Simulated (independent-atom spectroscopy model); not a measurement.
## Cs₂PdCl₄: microprobe k-ratios

Material: Cs₂PdCl₄, density 3.317 g/cm³ (from a cell in the Crystallography Open Database). k-ratios are calculated against notional pure-element standards by Monte Carlo with 8000 tracks; absorption is included, secondary fluorescence is not, and H to Be give no line.

Beam 15 keV at normal incidence, take-off angle 52.5°.

```tsv
line	mass share (%)	k-ratio	k / mass fraction	escaping fraction	mean depth (nm)
Cs Lα	51.7	0.452	0.87	0.90	450
Pd Lα	20.7	0.181	0.87	0.81	500
Cl Kα	27.6	0.283	1.03	0.85	510
```

Run: 0.80 s of CPU time on 1 thread of Intel(R) Xeon(R) Processor @ 2.60GHz (shared host), peak memory 0.87 GiB. The time includes the standards where they had not yet been cached.
